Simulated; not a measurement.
Quarter-wave mirrors, gratings and waveguides shrink as index contrast grows, but a high index comes with a small gap.

The yardstick is α-quartz SiO2. Wavelength 1310 nm (photon energy 0.95 eV). Each row is paired with the reference in a quarter-wave stack; only crystals with a computed gap above the photon energy were drawn. For FeS2 (marcasite) HSE06 puts the gap far too high: the real crystal absorbs at this wavelength, so its row is an exercise in index contrast, not a usable mirror.

Levels of theory: ε∞: LDA, linear response, mean over directions (which differ by under 30 %); gap: HSE06, on its own or a semilocal cell. Cells of the HSE06 gaps: the PBEsol cell for Zn2SeS (R3m, hR4), FeS2; the r²SCAN cell for Cd2SeS (P3m1, hP4), α-quartz SiO2; its own cell for K2S.

Runs started from generated or typed cells of the structure named: FeS2 (for some of its values). No claim is made that these are known or stable phases: Zn2SeS (R3m, hR4); Cd2SeS (P3m1, hP4). Run without spin polarisation: FeS2. Spin–orbit coupling is left out unless named; in separate runs it moves the gap by Zn2SeS (R3m, hR4) −0.11 eV (PBEsol), Cd2SeS (P3m1, hP4) −0.10 eV (r²SCAN).

| crystal | ε∞ | E_g (eV) |
|---|---|---|
| Zn2SeS (R3m, hR4) | 6.83 | 2.69 |
| FeS2 (Pnnm) | 20.1 | 2.07 |
| Cd2SeS (P3m1, hP4) | 7.30 | 1.70 |
| K2S (anti-fluorite) | 3.24 | 3.29 |
| α-quartz SiO2, reference | 2.54 | 7.78 |

Model: n = √ε∞; layer = λ/4n; stop band = (4/π) arcsin(|n − n_ref|/(n + n_ref)), arcsin in radians; Moss product n⁴E_g.

Question: Work out n, quarter wave, stop-band width and Moss product for FeS2.

Answer: 
n = √20.1 = 4.483; quarter wave: 1310/(4 × 4.483) = 73 nm; stop-band width: 127.3 × arcsin(|4.483 − 1.594|/(4.483 + 1.594)) = 63.1 % of the centre frequency; Moss product: 4.483⁴ × 2.07 = 840 eV.

Question: Put the candidates in order of stop-band width, highest first.

Answer: The same steps for every row:

| crystal | n | quarter wave (nm) | stop band (% of the centre frequency) | n⁴E_g (eV) |
|---|---|---|---|---|
| Zn2SeS (R3m, hR4) | 2.613 | 125 | 31.1 | 130 |
| FeS2 (Pnnm) | 4.483 | 73 | 63.1 | 840 |
| Cd2SeS (P3m1, hP4) | 2.702 | 121 | 33.2 | 91 |
| K2S (anti-fluorite) | 1.800 | 182 | 7.7 | 35 |
| α-quartz SiO2, reference | 1.594 | 205 | 0.0 | 50 |

By stop-band width (highest first): FeS2 (63.1 ± 3.4), Cd2SeS (P3m1, hP4) (33.2 ± 3.7) ≈ Zn2SeS (R3m, hR4) (31.1 ± 3.7), K2S (7.7 ± 3.8). The ± follows from allowances picked for this note (ε∞ 12 %, 0.25 % of the centre frequency on the figure itself), carried to first order and added in quadrature, each row's own inputs moving alone; ≈ joins neighbours closer than their two ± added in quadrature.

By the computed gaps, two-photon absorption (gap under 1.89 eV) is open in Cd2SeS (P3m1, hP4). The Moss product runs from 35 to 840 eV, so it is a rough rule; the top value, that of FeS2, is inflated by its too large HSE06 gap.

ε∞ is the long-wavelength electronic value; dispersion raises indices towards the gap. HSE06 gaps come from coarse meshes and special points. Where several phases of a formula are at hand, those over 0.1 eV/atom above the lowest were not drawn (by r²SCAN where it compared them, else by the largest value; a layered or molecular lowest phase counts only with a dispersion term); other phases could lie lower still. Crystals of Pb, Bi, Tl or Hg, those whose gap spin–orbit coupling moves by over 0.3 eV, and those of Te, I or Sb with no such test at hand were not drawn. Rows were sampled with a lean to familiar crystals, related or not, whatever their agreement with measurement; tables with many equal figures were not kept. Limits of the draw: gap 0.2 eV or more above the photon energy; for ε, a gap over 0.5 eV at its level, values under 300, no layered crystals; no unfamiliar magnets, and cubic perovskites only if shown or known to be stable. As a rule kept out of such tables: 4f compounds, open-shell compounds run without a Hubbard term, cells found unstable in the tests at hand, cells close to a higher symmetry, and runs set to a pressure or over 12 % in volume from the crystal's fullest run.
